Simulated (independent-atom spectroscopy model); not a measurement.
# KSrYWO₆: photoelectron survey

Material: KSrYWO₆, density 5.579 g/cm³ (from a DFT-relaxed cell). Simulated survey. Each area is atoms × Dirac-Hartree-Slater cross section × dipole angular factor (unpolarised light) × TPP-2M mean free path, with flat transmission and tabulated elemental binding energies, so there are no chemical shifts. The TPP-2M gap parameter is set to 0, which shortens the paths if the solid is an insulator. Listed are full shells bound by more than 14 eV, with kinetic energy above 150 eV and area above 1 % of the strongest (a doublet is listed only if both partners pass the cuts on binding and kinetic energy, and then whole if its stronger partner passes 1 %); Auger lines and the 2s levels of N, O and F are left out, and shallow levels are bands in real solids.

Input settings:

```yaml
task: "xps"
elements: ["K", "Sr", "Y", "W", "O"]
counts: [1, 1, 1, 1, 6]
density: 5.579   # g/cm^3
photon_energy: 1486.7   # eV
source_analyser_angle: 54.7   # deg
valence_electrons: 48
tpp_gap_parameter: 0.0   # eV
```

Conditions: photon energy 1486.7 eV, 54.7° between source and analyser.

```csv
binding energy (eV),assignment,relative intensity
18.3,K 3p,2.9
20.1,Sr 4p3/2,4.0
21.6,Sr 4p1/2,2.1
23.1,Y 4p3/2,4.7
24.4,Y 4p1/2,2.5
31.4,W 4f7/2,42.8
33.6,W 4f5/2,33.7
34.8,K 3s,2.3
36.8,W 5p3/2,6.4
38.9,Sr 4s,2.3
43.8,Y 4s,2.6
45.3,W 5p1/2,2.9
75.6,W 5s,2.9
134.2,Sr 3d5/2,22.1
136.0,Sr 3d3/2,15.2
155.8,Y 3d5/2,25.8
157.7,Y 3d3/2,17.8
243.5,W 4d5/2,67.5
255.9,W 4d3/2,46.3
270.0,Sr 3p3/2,30.2
280.3,Sr 3p1/2,15.5
294.6,K 2p3/2,17.7
297.3,K 2p1/2,9.1
298.8,Y 3p3/2,32.1
310.6,Y 3p1/2,16.4
358.7,Sr 3s,12.3
378.6,K 2s,14.9
392.0,Y 3s,12.7
423.6,W 4p3/2,32.4
490.4,W 4p1/2,12.5
532.0,O 1s,100.0
594.1,W 4s,10.0
```
